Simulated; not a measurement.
**Magnetic and orbital states of YbMg2**

System: YbMg2, a measured crystal structure (space group P6_3/mmc); the cell holds 12 atoms. Source: COD entry 1536919, which need not be the ambient phase.

```xyz
12
Lattice="6.2338 0.0000 0.0000 -3.1169 5.3986 0.0000 0.0000 0.0000 10.1001" Properties=species:S:1:pos:R:3 pbc="T T T"
Mg    3.1169    3.5674    2.5250
Mg   -1.5310    4.4830    7.5751
Mg    1.5859    0.9156    2.5250
Mg    0.0000    1.8312    7.5751
Mg    4.6479    0.9156    2.5250
Mg    1.5310    4.4830    7.5751
Yb    0.0000    3.5991    0.6208
Yb    3.1169    1.7995    5.6708
Yb    0.0000    3.5991    4.4293
Yb    3.1169    1.7995    9.4793
Mg    0.0000    0.0000    0.0000
Mg    0.0000    0.0000    5.0500
```

Site labels below count the atoms in this order, from 1.

Computed with DFT, PBE+U, PAW, plane waves, scalar-relativistic in a development build ahead of 0.2.0.

```json
{
  "Hubbard term (Dudarev form)": "U − J = 6.9 eV on Yb f, on Löwdin-orthonormalised all-electron atomic orbitals",
  "Plane-wave cutoff": "420 eV",
  "k-point mesh": "4×4×2 (Γ-centred)",
  "Occupations": "Fermi–Dirac smearing, 0.1 eV"
}
```

A static U favours moments and orbital order; the result depends on U and need not be the measured state. The U is a test value, not one fitted to this metal, and a U on a metal's d shells tends to overstate moments.

Launched as:
```sh
dft run input.yaml --threads 4 --pin off --max-ram 9216MiB --backend cpu --events-out ev --progress --plain --runs-dir out
```

Machine: 4 threads of Arm Neoverse V2, with other jobs on the host.

“Plain SCF” means no search for lower states.

State 1 (lowest found): non-magnetic, no gap on the k-mesh; pressure -0.3 GPa. Reached from:
- parallel moments scaled by 1.5, plain SCF [Yb7 1.50, Yb8 1.50, Yb9 1.50, Yb10 1.50 μB]: 17 iterations, 18 s
- parallel moments, plain SCF [Yb7 1.00, Yb8 1.00, Yb9 1.00, Yb10 1.00 μB]: 17 iterations, 23 s
- no spin polarisation: 10 iterations, 8.4 s
- opposed moments ++--, plain SCF [Yb7 1.00, Yb8 1.00, Yb9 -1.00, Yb10 -1.00 μB]: 17 iterations, 24 s
- spin on, no moments given (the program may seed its own), plain SCF: 15 iterations, 12 s

5 runs converged, to 1 different state. Spin polarisation gains nothing here: every starting moment dies out. These are lowest states among those tried, not proven ground states.
